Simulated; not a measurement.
A starting guess for C:

```
CELL_PARAMETERS angstrom
      3.56700     0.00000     0.00000
     -1.78350     3.08911     0.00000
      0.00000     0.00000     3.37800
ATOMIC_POSITIONS crystal
  C  0.23400 0.46800 0.25000
  C  0.53200 0.76600 0.58333
  C  0.23400 0.76600 0.91667
  C  0.76600 0.53200 0.75000
  C  0.46800 0.23400 0.08333
  C  0.76600 0.23400 0.41667
```

Task: What pressure and largest force component does the unnamed program at the PBEsol level (PAW) find here?

Result: -3.8 GPa and 0.38 eV/Å.

Task: Cell and atoms are relaxed under the start's symmetry. What changes?

Result: The volume shrinks by 1.2 % and the energy changes by -3 meV/atom; space group P6_122. Relaxed structure, on an 8×8×7 k-mesh:
```
CELL_PARAMETERS angstrom
      3.55636     0.00000     0.00000
     -1.77818     3.07990     0.00000
      0.00000     0.00000     3.35726
ATOMIC_POSITIONS crystal
  C  0.23240 0.46480 0.25000
  C  0.53520 0.76760 0.58333
  C  0.23240 0.76760 0.91667
  C  0.76760 0.53520 0.75000
  C  0.46480 0.23240 0.08333
  C  0.76760 0.23240 0.41667
```

The start of the workflow was typed in or built on a structure type; neither database checked (COD, Materials Project) lists it. It is not the phase usual at ambient conditions (space group No. 194, 227). Symmetry was held in the PBEsol relaxation; phonons on a q-mesh show no instability.

Potentials: the earlier of the program's two PAW sets. The files were generated under PBE; for other functionals the program regenerates the frozen cores, and for LDA and PBEsol the local potential too.
